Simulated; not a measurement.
Polymorphs of ScSi, each relaxed with plane-wave PAW PBE:

A: Cmcm
a = 3.9966 Å, b = 9.9105 Å, c = 3.6659 Å, α = β = γ = 90.00°

```csv
atom,site,symmetry,x,y,z
Sc,4c,m2m,0.0000,0.1391,0.7500
Si,4c,m2m,0.0000,0.5814,0.2500
```

B: CsCl type (Pm-3m)
a = b = c = 3.320 Å, α = β = γ = 90.00°

```json
[
 {"atom": "Sc", "site": "1a", "symmetry": "m-3m", "x": "0.0000", "y": "0.0000", "z": "0.0000"},
 {"atom": "Si", "site": "1b", "symmetry": "m-3m", "x": "0.5000", "y": "0.5000", "z": "0.5000"}
]
```

Problem. Put the candidates in order of energy per atom at 0 K, lowest first, for PBE.

Solution. A (+0 meV/atom), B (+432 meV/atom)

Constructed cells (a structure type filled with these elements, in neither database checked): B. Standing as an ambient phase not checked: A. All cells were relaxed under the symmetry of their starts (and spin orders); stability against distortions was not tested throughout. Rows with no word on spin ran without spin polarisation.

Energies hold the estimated change up to a 700 eV cutoff; steps of a few meV lie near the error of the meshes.

Potentials: the later of the program's two PAW sets.
